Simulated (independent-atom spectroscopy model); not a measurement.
**Electron backscattering and penetration of NaErGeO₄**

Material: NaErGeO₄, density 5.759 g/cm³ (from a DFT-relaxed cell). Monte Carlo simulation with 6000 electron tracks, free-atom Dirac elastic cross sections and the Joy-Luo stopping power; no straggling, secondaries or channelling.

Beam tilt 70° from the normal.

| beam (keV) | backscatter coefficient | mean exit energy / beam energy | depth holding 99 % of tracks (nm) | median deposition depth (nm) | radius holding 90 % of exits (nm) |
| --- | --- | --- | --- | --- | --- |
| 2 | 0.55 | 0.74 | 39 | 7.6 | 27 |
| 5 | 0.58 | 0.79 | 150 | 34 | 96 |
| 10 | 0.60 | 0.81 | 470 | 110 | 280 |

Run: 0.33 s of CPU time on 1 thread of Intel(R) Xeon(R) Processor @ 2.60GHz (shared host), peak memory 0.87 GiB.
